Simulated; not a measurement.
**Si: an elastic constant from a strain scan**

Method: DFT PBE, scalar-relativistic, plane waves, PAW. Settings: plane waves to 420 eV, k-mesh 8×8×8 (Γ-centred), Gaussian smearing 0.05 eV. No spin polarisation. Energies are free energies at this smearing, counted from the undisturbed cell; pressure is positive in compression.

Reference structure (relaxed at this level):

```yaml
crystal:
  lattice:
    - [0.00000, 2.73488, 2.73488]
    - [2.73488, 0.00000, 2.73488]
    - [2.73488, 2.73488, 0.00000]
  atoms:
    - { symbol: Si, position: [0.50000, 0.50000, 0.50000] }
    - { symbol: Si, position: [0.75000, 0.75000, 0.75000] }
```

The cell is strained by ε times the Voigt pattern (1, -1, 0, 0, 0, 0) (xx, yy, zz, yz, xz, xy; engineering shear) with fractional coordinates fixed. The cell holds 2 atoms in V0 = 40.91 Å³. The stress column is τ = (1/V0) dE/dε, got from the stress tensor σ (compression positive) at each point as −det(1 + εP) σ : P(1 + εP)⁻¹, with P the pattern as a tensor.

```csv
ε,ΔE (meV/atom),τ (GPa)
-0.0350,15.029,-6.691
-0.0300,11.050,-5.762
-0.0250,7.676,-4.807
-0.0200,4.914,-3.848
-0.0150,2.765,-2.887
-0.0100,1.229,-1.925
-0.0050,0.307,-0.963
0.0000,0.000,0.000
0.0050,0.307,0.963
0.0100,1.229,1.925
0.0150,2.765,2.887
0.0200,4.914,3.848
0.0250,7.676,4.807
0.0300,11.050,5.762
0.0350,15.029,6.691
0.0400,?,?
```

Problem. Which combination of elastic constants does this scan measure, and how large is it?

Solution. For small ε, τ = τ0 + Kε with K = pᵀCp, which for this pattern is 2(C11 − C12) in the cubic axes. The parabola through τ at ε = -0.0050, 0 and 0.0050 has slope K = 193 GPa at zero. The energies per cell, E = NΔE, of the same two points give K = 2[E(ε₊)/ε₊ − E(ε₋)/ε₋]/[(ε₊ − ε₋)V0] = 192 GPa, in agreement.

Problem. Predict the withheld row at ε = 0.0400 from the harmonic law, and compare.

Solution. ΔE = V0(τ0 ε + Kε²/2)/N = 19.667 meV/atom and τ = 7.70 GPa. The calculation gives 19.576 meV/atom and 7.54 GPa, a miss of 0.5 % of the harmonic energy, so the harmonic law still holds here.

The gap closes along the scan, which can put kinks into the curve.

Timing: 9 of the runs behind this (PBE single point; inputs of 2 atoms) needed 0.65 to 2.1 s of wall time each (median 1.6 s), on one thread of Arm Neoverse V2. Launch command: `dft run input.yaml --threads 1 --pin off --max-ram 2560MiB --backend cpu --events-out ev --progress --plain --runs-dir out`. The hosts were shared, so the times are rough. The program was a development build.
